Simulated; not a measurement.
NbO in space group Pm-3m (No. 221; Nb on 3c, O on 3d) at seven volumes, r²SCAN (plane waves, PAW), scaled uniformly. One row is withheld.

```json
[
 {"V (Å³/atom)": "11.375", "P (GPa)": "29.97"},
 {"V (Å³/atom)": "11.750", "P (GPa)": "18.32"},
 {"V (Å³/atom)": "12.125", "P (GPa)": "8.46"},
 {"V (Å³/atom)": "12.500", "P (GPa)": "0.00"},
 {"V (Å³/atom)": "12.875", "P (GPa)": "-7.17"},
 {"V (Å³/atom)": "13.250", "P (GPa)": "-13.25"},
 {"V (Å³/atom)": "13.625", "P (GPa)": "?"}
]
```

Fit the shown pressures and predict the withheld one.

Third-order Birch–Murnaghan: P = (3/2)B₀(x^(7/2) − x^(5/2))[1 + (3/4)(B′ − 4)(x − 1)] with x = (V₀/V)^(2/3). Least squares on the six rows gives V₀ = 12.501 Å³/atom, B₀ = 258.5 GPa, B′ = 4.35. At V = 13.625, x = 0.9442 and P = -18.46 GPa. The run itself gave -18.46 GPa.

The workflow started from an entry of the Crystallography Open Database (COD), which files this formula under 3 space groups. Its standing as an ambient phase is unchecked. The r²SCAN relaxation kept the symmetry of its start; whether a distortion lowers the energy is not shown. No spin polarisation was allowed.

Potentials: the later of the program's two PAW sets.
